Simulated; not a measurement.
Pt:
```xyz
2
Lattice="0.0000 2.8437 2.8437 2.8437 0.0000 2.8437 2.8437 2.8437 0.0000" Properties=species:S:1:pos:R:3 pbc="T T T"
Pt     0.0000     0.0000     0.0000
Pt     1.4218     1.4218     1.4218
```

Relaxed with PBEsol. Special points in fractions of this cell's reciprocal vectors: Γ (0.000, 0.000, 0.000); X (0.500, 0.000, 0.500); U (0.625, 0.250, 0.625); K (0.375, 0.375, 0.750); L (0.500, 0.500, 0.500); W (0.500, 0.250, 0.750).

Q: List the band energies nearest the Fermi level at these points for plane-wave PAW PBEsol.

A: In eV from the Fermi level; about four levels below and three above (degenerate sets whole), none deeper than 8.9 eV; … stands for higher levels left out; points with the same levels are listed once.

```tsv
k	below	above
Γ	-1.99 -1.99 -1.99 -0.08 -0.08	10.57 …
X	-2.63 -2.63 -0.17 -0.17	1.29 1.29 …
U	-2.95 -2.83 -2.65 -0.02	0.21 0.75 1.06
L	-1.46 -1.46 -0.44 -0.44	0.75 …
W	-3.23 -3.23 -2.94 -2.94	0.21 0.21 1.09 1.09
```

Space group Fd-3m (diamond). The start of the workflow was typed in or built on a structure type; neither database checked (COD, Materials Project) lists it. It is not the phase usual at ambient conditions (space group No. 225). The PBEsol relaxation kept the symmetry of its start. At this level the phase is mechanically unstable. No spin polarisation was allowed. Scalar-relativistic: spin–orbit coupling is off unless named, which matters more the heavier the elements.

Potentials: the earlier of the program's two PAW sets. The files were generated under PBE; for other functionals the program regenerates the frozen cores, and for LDA and PBEsol the local potential too.
